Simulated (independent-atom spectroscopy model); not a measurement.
Model calculation of the specular X-ray reflectivity by Parratt recursion with Névot-Croce roughness and Henke factors; no beam divergence or background; θ is the grazing angle of incidence, not 2θ. Photon energy 8047.8 eV (λ = 1.5406 Å).

**Question.** A film of TiO₂ lies on SrTiO₃ (density 5.12 g/cm³, roughness 0.35 nm). What thickness, density and surface roughness give this curve?

```
θ (°)  log₁₀ R
 0.07    -0.01
 0.09    -0.02
 0.11    -0.02
 0.13    -0.02
 0.15    -0.03
 0.17    -0.04
 0.19    -0.04
 0.21    -0.06
 0.23    -0.07
 0.25    -0.11
 0.27    -0.24
 0.29    -0.45
 0.31    -2.12
 0.33    -0.82
 0.35    -1.66
 0.37    -1.49
 0.39    -1.38
 0.41    -1.93
 0.43    -2.13
 0.45    -1.79
 0.47    -1.97
 0.49    -2.61
 0.51    -2.40
 0.53    -2.17
 0.55    -2.40
 0.57    -3.04
 0.59    -2.76
 0.61    -2.51
 0.63    -2.70
 0.65    -3.36
 0.67    -3.18
 0.69    -2.84
 0.71    -2.94
 0.73    -3.53
 0.75    -3.69
 0.77    -3.18
 0.79    -3.17
 0.81    -3.61
 0.83    -4.30
 0.85    -3.58
 0.87    -3.40
 0.89    -3.67
 0.91    -4.63
 0.93    -4.09
 0.95    -3.68
 0.97    -3.78
 0.99    -4.43
 1.01    -4.88
 1.03    -4.04
 1.05    -3.94
 1.07    -4.31
 1.09    -6.10
 1.11    -4.53
 1.13    -4.17
 1.15    -4.32
 1.17    -5.13
 1.19    -5.31
 1.21    -4.50
 1.23    -4.43
 1.25    -4.83
```

**Answer.** The curve was made with thickness 48 nm, density 3.65 g/cm³ and roughness 0.99 nm. In a fit the fringe spacing fixes the thickness, the fringe contrast the density (the film is lighter than the substrate, whose critical angle can dominate), and the decay at high angle the roughness. Three successive clear minima on this grid, from 1.01° to 1.19°, give λ/(2Δsin θ) ≈ 49 nm without a refraction correction.
